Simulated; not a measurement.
Data sheet: CdTe (DFT)

CdTe:
```cif
data_Cd3Te3
_chemical_formula_sum 'Cd3 Te3'
_space_group_name_H-M_alt 'P 1'
_space_group_IT_number 1
_cell_length_a 4.52331
_cell_length_b 4.52331
_cell_length_c 10.26369
_cell_angle_alpha 90.000
_cell_angle_beta 90.000
_cell_angle_gamma 120.000
loop_
_space_group_symop_operation_xyz
  'x, y, z'
loop_
_atom_site_label
_atom_site_type_symbol
_atom_site_fract_x
_atom_site_fract_y
_atom_site_fract_z
_atom_site_occupancy
Cd1 Cd 0.50040 0.00000 0.66667 1
Cd2 Cd 0.00000 0.50040 0.33333 1
Cd3 Cd 0.49960 0.49960 0.00000 1
Te1 Te 0.50026 0.00000 0.16667 1
Te2 Te 0.00000 0.50026 0.83333 1
Te3 Te 0.49974 0.49974 0.50000 1
```

Space group P6_222 (No. 180); conventional cell a = 4.5233 Å, b = 4.5233 Å, c = 10.2637 Å, α = 90.00°, β = 90.00°, γ = 120.00°.

Method: plane-wave PAW PBEsol. The cell and atoms are relaxed at this level. Other levels are named where they apply.

**Cell and energy**

- Volume per atom: 30.31 Å³
- Density: 6.57 g/cm³
- Formation energy from the elements (no fitted shifts): -0.30 eV/atom

**Electronic structure**

- Band gap = 0.09 eV (indirect)
- Valence-band maximum = at A
- Conduction-band minimum = at Γ
- Smallest direct gap on the standard path = 0.16 eV
- Electron effective mass = 0.014, 0.051, 0.051 mₑ (principal values)
- Hole effective mass = 0.26, 0.26, 0.48 mₑ (principal values)
- Gap with spin–orbit coupling = none (metallic)

**Phonons**

- Highest zone-centre frequency (without LO–TO term): 169 cm⁻¹
- Zone-centre stability: no imaginary mode at Γ

The start of the workflow was typed in or built on a structure type; neither database checked (COD, Materials Project) lists it. It is not the phase usual at ambient conditions (space group No. 216). The PBEsol relaxation kept the symmetry of its start. Point labels and valley counts follow the cell and symmetry of the run, lower than the named group. The references are the lowest solids computed at this level, not always the standard phases. Spin–orbit coupling is left out wherever it is not named.

Potentials: the earlier of the program's two PAW sets. The files were generated under PBE; for other functionals the program regenerates the frozen cores, and for LDA and PBEsol the local potential too.
